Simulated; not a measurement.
Values for one crystal, relaxed and computed with PBE in a plane-wave PAW code; other levels are named.

| Item | Value |
|---|---|
| Volume per atom | 32.91 Å³ |
| Band gap | 0.05 eV (direct) |
| Bulk modulus (Birch–Murnaghan fit) | 40.2 GPa |
| Conduction-band minimum | at L (4 equivalent valleys) |
| Formation energy from the elements (no fitted shifts) | -0.29 eV/atom |
| Pressure derivative B′ | 4.4 |
| Valence-band maximum | at L |

Q: Which compound is it?
(A) SnTe, rock salt
(B) PbSe, rock salt
(C) MgSe, rock salt
(D) CaO, rock salt

A: A, SnTe, rock salt

Space group Fm-3m (rock salt). Symmetry was held in the PBE relaxation. The references are the lowest solids computed at this level, not always the standard phases. Scalar-relativistic: spin–orbit coupling is off unless named, which matters more the heavier the elements.

Potentials: the later of the program's two PAW sets.
